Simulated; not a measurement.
## Property card for LiNbO₃

LiNbO$_{3}$:
```yaml
crystal:
  lattice:
    - [2.56711, 1.48212, 4.60888]
    - [-2.56711, 1.48212, 4.60888]
    - [0.00000, -2.96425, 4.60888]
  atoms:
    - { symbol: Li, position: [0.70674, 0.70674, 0.70674] }
    - { symbol: Li, position: [0.20674, 0.20674, 0.20674] }
    - { symbol: Nb, position: [0.98909, 0.98909, 0.98909] }
    - { symbol: Nb, position: [0.48909, 0.48909, 0.48909] }
    - { symbol: O, position: [0.87834, 0.26896, 0.62749] }
    - { symbol: O, position: [0.62749, 0.87834, 0.26896] }
    - { symbol: O, position: [0.26896, 0.62749, 0.87834] }
    - { symbol: O, position: [0.76896, 0.37834, 0.12749] }
    - { symbol: O, position: [0.37834, 0.12749, 0.76896] }
    - { symbol: O, position: [0.12749, 0.76896, 0.37834] }
```

Space group R3c (No. 161); conventional cell a = b = 5.134 Å, c = 13.827 Å, α = β = 90.00°, γ = 120.00°.

Method: PBEsol (plane waves, PAW). The cell and atoms are relaxed at this level. Other levels are named where they apply.

**Cell and energy**

Volume per atom: 10.52 Å³
Density: 4.67 g/cm³
Formation energy from the elements (no fitted shifts): -2585 meV/atom

**Electronic structure**

- Band gap: 3.51 eV (indirect)
- Valence-band maximum: off the standard path, at k = (0.135, 0.135, 0.146) in fractions of the reciprocal vectors
- Conduction-band minimum: off the standard path, at k = (-0.094, -0.094, 0.026) in fractions of the reciprocal vectors
- Smallest direct gap on the standard path: 3.54 eV
- Electron effective mass: 0.81, 1.8, 2.1 mₑ (principal values)
- HSE06 gap on the PBEsol cell: 4.99 eV
- Gap with spin–orbit coupling: 3.47 eV

**Mechanics**

- Bulk modulus (Birch–Murnaghan fit) = 108 GPa
- Pressure derivative B′ = 5.6
- Elastic constants (relaxed ions, GPa) = C11 = 198, C12 = 59.9, C13 = 68.5, C14 = 9.6, C33 = 233, C44 = 58.1
- Mechanical stability = stable (all eigenvalues of C positive)
- Hill bulk and shear moduli = 113 and 64.8 GPa
- Young's modulus = 163 GPa
- Poisson's ratio = 0.26
- Debye temperature from the elastic constants = 563 K
- Piezoelectric stress constants (proper, relaxed ions, C/m²) = e15 = e24 = -3.79, e16 = e21 = 2.59, e22 = -2.59, e31 = e32 = -0.34, e33 = -1.73

**Dielectric response**

- Electronic dielectric constant ε∞ (DFPT): 5.50 (xx = yy), 5.31 (zz)
- Static dielectric constant ε0 (ions relaxed, cell fixed): 44.2 (xx = yy), 27.8 (zz)
- Born charges (a third of the trace): Li +1.15, Nb +7.07, O -2.74 e
- Largest static χ(2) component: 61 pm/V

**Phonons**

- Highest zone-centre frequency (without LO–TO term) = 875 cm^-1
- Zone-centre stability = no imaginary mode at Γ
- Dynamical stability on the path = stable (no imaginary branch)
- Zero-point energy = 68.0 meV/atom
- Vibrational entropy at 300 K = 17.9 J/(K·mol of atoms)

Symmetry was held in the PBEsol relaxation. The run is not spin-polarised. Signs of piezoelectric constants follow the polarity of the cell as given. The references are the lowest solids computed at this level, not always the standard phases (solids in place of the gases). Spin–orbit coupling is left out wherever it is not named.

Potentials: the earlier of the program's two PAW sets. The files were generated under PBE; for other functionals the program regenerates the frozen cores, and for LDA and PBEsol the local potential too.
